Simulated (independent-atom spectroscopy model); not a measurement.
**YbB₂: calculated X-ray and electron spectroscopy data**

Density 9.468 g/cm³ (from a cell in the Crystallography Open Database); formula mass 195 g/mol; mass fractions Yb 88.9 %, B 11.1 %.

**Photon attenuation.** Computed as the mass-weighted sum of elemental attenuation coefficients from the Elam tables.

```csv
hν (keV),μ/ρ (cm²/g),half-value layer (mm),photo (%),coherent (%),incoherent (%)
4.91,439.7,0.00166,98.5,1.5,0.0
5,420.4,0.00174,98.5,1.5,0.0
5.42,343.4,0.00213,98.2,1.8,0.0
17.48,71.11,0.0103,97.1,2.8,0.1
26.1,24.79,0.0295,94.8,4.8,0.4
30,17.20,0.0426,93.7,5.8,0.6
40,8.056,0.0909,90.7,8.1,1.3
80,6.159,0.119,94.7,3.5,1.8
140.5,1.458,0.502,87.4,5.6,7.0
661.7,0.09005,8.13,25.4,5.0,69.6
```

**X-ray optical constants.** Computed refractive index n = 1 − δ + iβ (Henke tables, independent atoms, no near-edge structure). The attenuation length counts photoabsorption alone, and no critical angle is given where β exceeds 0.3 δ.

| hν (eV) | δ | β | attenuation length (μm) | critical angle (°) |
| --- | --- | --- | --- | --- |
| 91.84 | 3.431e-02 | 2.878e-02 | 0.0373 | – |
| 219 | 9.789e-03 | 1.174e-02 | 0.0384 | – |
| 267 | 8.490e-03 | 7.630e-03 | 0.0484 | – |
| 1253.6 | 6.288e-04 | 1.416e-04 | 0.556 | 2.03 |
| 1486.7 | 3.283e-04 | 8.312e-05 | 0.798 | 1.47 |
| 2293.2 | 2.565e-04 | 1.114e-04 | 0.386 | – |
| 2800 | 1.874e-04 | 5.892e-05 | 0.598 | – |
| 3840 | 1.038e-04 | 1.992e-05 | 1.29 | 0.826 |
| 4510.8 | 7.550e-05 | 1.139e-05 | 1.92 | 0.704 |
| 5414.7 | 5.221e-05 | 6.009e-06 | 3.03 | 0.585 |
| 17479.3 | 5.274e-06 | 3.821e-07 | 14.8 | 0.186 |

The total electron density is 2.34 per Å³.

**Photoelectron survey.** Simulated without chemical shifts from Dirac-Slater cross sections, dipole angular factors and TPP-2M paths; analyser transmission is flat. The TPP-2M gap parameter is set to 0, which shortens the paths if the solid is an insulator. Listed are full shells bound by more than 14 eV, with kinetic energy above 150 eV and area above 1 % of the strongest (a doublet is listed only if both partners pass the cuts on binding and kinetic energy, and then whole if its stronger partner passes 1 %); Auger lines and the 2s levels of N, O and F are left out, and shallow levels are bands in real solids.

Conditions: photon energy 1486.7 eV, 54.7° between source and analyser.

Peaks as binding energy (eV) (assignment, relative intensity): 24.1 (Yb 5p3/2, 8.0), 30.3 (Yb 5p1/2, 3.8), 52.0 (Yb 5s, 4.1), 182.4 (Yb 4d5/2, 100.0), 188.0 (B 1s, 11.9), 191.2 (Yb 4d3/2, 69.1), 339.7 (Yb 4p3/2, 52.3), 388.7 (Yb 4p1/2, 21.9), 480.5 (Yb 4s, 17.6).

**X-ray fluorescence.** Calculated with the Sherman equation for a thick sample under monochromatic light: primary fluorescence only, ideal detector. Only a fixed set of main lines is modelled (Kα, Kβ; from Sc Lℓ, Lη, Lα, Lβ1-4,6,15, Lγ1-3; from Gd Mα and Mβ, which are rough), and Siegbahn partners within 80 eV are merged at their weighted mean. Lines under 1 keV or 0.3 % are left out.

Conditions: 20.216 keV photons, incidence 30°, take-off 60° from the surface.

```
energy (keV)  assignment  relative intensity  depth (μm)
       1.522    Yb Mα1,2                 3.2        0.71
       1.570       Yb Mβ                0.35        0.28
       6.545       Yb Lℓ                 3.6         3.1
       7.411    Yb Lα1,2               100.0         3.8
       7.580       Yb Lη                 1.7         3.9
       8.313      Yb Lβ4                15.1         4.6
       8.402      Yb Lβ1                74.7         4.6
       8.456      Yb Lβ6                 1.3         4.7
       8.537      Yb Lβ3                20.8         4.7
       8.757   Yb Lβ2,15                21.9         4.9
       9.780      Yb Lγ1                 9.3         3.2
      10.121    Yb Lγ2,3                 5.2         2.7
```

The depth is the 1/e sampling depth of each line in this geometry.
